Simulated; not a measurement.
Mg2Al: course of a relaxation

Level of theory: DFT PBE, scalar-relativistic, plane waves, PAW. (420 eV cutoff, 14×14×14 k-mesh, Gaussian smearing of 0.10 eV, no spin polarisation)

What was changed: 1 of 3 Mg sites taken by Al, cell and atoms relaxed.

Command:

```bash
dft run input.yaml --threads 1 --pin off --max-ram 2560MiB --backend cpu --events-out ev --progress --plain --runs-dir out
```

Input:

```yaml
crystal:
  lattice:
    - [0.0, 2.1810579862, -2.1810579862]
    - [4.3621159724, 0.0, 0.0]
    - [-2.1810579862, -4.3621159724, -2.1810579862]
  atoms:
    - { symbol: Mg, position: [0.3333333333, 0.3333333333, 0.6666666667] }
    - { symbol: Mg, position: [0.6666666667, 0.6666666667, 0.3333333333] }
    - { symbol: Al, position: [0.0, 0.0, 0.0] }
basis:
  ecutwfc: 420
kpoints:
  mp_grid: { grid: [14, 14, 14] }
hamiltonian:
  xc: pbe
scf:
  occupations: { method: gaussian, width: 0.1 }
output:
  forces: true
  stress: true
  eigenvalues: true
relax:
  adjacent_minimum: "off"
  f_tol: 0.015
  max_steps: 60
  cell: { stress_tol: 0.15 }
```

F is the free energy. Steps run on the plane waves of an earlier cell, but the last one, and at times one on the way, on a freshly chosen basis, so a repeated geometry can differ a little in energy.

Steps:

```tsv
step	F − F(1) (eV)	largest force component (eV/Å)	V (Å³/atom)	P (GPa)
1	0.0000	0.142	20.751	-0.52
2	-0.0086	0.051	20.504	0.05
3	-0.0099	0.003	20.511	0.02
4	-0.0099	0.003	20.511	0.02
```

Relaxed structure:

```
CELL_PARAMETERS angstrom
0.00000 2.18870 -2.18870
4.32618 0.00000 0.00000
-2.16309 -4.34367 -2.15497
ATOMIC_POSITIONS crystal
Mg 0.33717 0.33717 0.67435
Mg 0.66283 0.66283 0.32565
Al 0.00000 0.00000 0.00000
```

It takes space group Immm (No. 71, orthorhombic). The conventional cell has a = 3.095 Å, b = 4.326 Å, c = 9.190 Å, α = 90.00°, β = 90.00°, γ = 90.00°. Mg (site symmetry mm2) is surrounded by 7 Mg at 2.99 to 3.11 Å and 5 Al at 3.05 to 3.10 Å. Around Al (site symmetry mmm) lie 10 Mg at 3.05 to 3.10 Å and 2 Al at 3.10 Å.

The run converged. The run took 77 s on 1 thread of Arm Neoverse V1, with other jobs on the host, peak memory 0.61 GiB.